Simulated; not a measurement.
TiGe2N4:
```xyz
7
Lattice="3.0408 0.0000 0.0000 -1.5204 2.6334 0.0000 0.0000 0.0000 40.0000" Properties=species:S:1:pos:R:3 pbc="T T F"
N      0.0000     1.7556    16.4817
Ge     1.5204     0.8778    17.0674
N      1.5204     0.8778    18.9209
Ti     0.0000     0.0000    20.0000
N      0.0000     1.7556    21.0791
Ge     0.0000     1.7556    22.9326
N      1.5204     0.8778    23.5183
```
The layer is periodic in x and y and isolated along z.

Relaxed with r²SCAN+D4. Independent particles, no excitons; A = (ω/c) L ε₂ for a thin sheet at normal incidence, 0.1 eV broadening. This formula is first order in the sheet's response, so it overstates the absorbance where absorption is strong.

Problem. Tabulate the absorbance from r²SCAN+D4 (plane waves, PAW).

Solution. 

```csv
E (eV),A xx (%)
0.2,0.0
0.4,0.0
0.6,0.0
0.8,0.0
1.0,0.0
1.2,0.0
1.4,0.0
1.6,0.0
1.8,0.0
2.0,2.6
2.2,6.3
2.4,10.2
2.6,13.6
2.8,8.5
3.0,5.7
3.2,4.0
3.4,3.7
3.6,3.9
3.8,4.4
4.0,5.1
4.2,5.4
4.4,7.7
4.6,10.5
4.8,13.0
5.0,12.0
5.2,13.0
5.4,17.4
5.6,16.7
5.8,17.1
6.0,16.6
6.2,17.1
6.4,22.1
6.6,39.9
6.8,39.4
7.0,33.4
7.2,26.6
7.4,24.2
7.6,19.8
7.8,14.9
8.0,17.9
```

Space group P-3m1 (MA2Z4 (octahedral core, outer Z over the far inner Z)-type). The layer was typed in or built on a layer type; whether it exists free-standing was not checked. The r²SCAN+D4 relaxation kept the symmetry of its start; its stability against distortions is not shown here. The run is not spin-polarised.

Potentials: the later of the program's two PAW sets.
